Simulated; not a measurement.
**Two states of MnS**

```xyz
4
Lattice="5.1731 2.5866 2.5866 2.5866 5.1731 2.5866 2.5866 2.5866 5.1731" Properties=species:S:1:pos:R:3 pbc="T T T"
Mn    0.0000    0.0000    0.0000
Mn    5.1731    5.1731    5.1731
S     2.5866    2.5866    2.5866
S     7.7597    7.7597    7.7597
```

Single point with PBE. Cutoff 420 eV, PAW datasets, 6×6×6 Γ-centred k mesh, fermi-dirac filling (width 0.0159 eV).

State A: Mn1 up, Mn2 down (collinear spin). State B: Mn1 up, Mn2 up (collinear spin).

Task: Which state is lower, and how do they differ?

Result: State A is lower by 66.2 meV an atom at zero smearing.

```tsv
state	free energy (meV/atom)	largest moment in a small sphere (μB)	net moment (μB/cell)	gap on mesh (eV)	pressure (GPa)	largest force (eV/Å)
A	0.0	4.13	0.00	0.79	-1.7	0.00
B	65.9	4.14	9.26	metal	-2.3	0.00
```

Origin: a known structure type with other elements, at an estimated volume, so it need not be a known compound. Caveats: semilocal functionals often miss the gap of such magnets; the k mesh is coarse if the cell is a metal.

Run times: two timed runs behind this (inputs of 4 atoms) took 47 s of wall time each, on one thread (processor not recorded). The program was a development build.
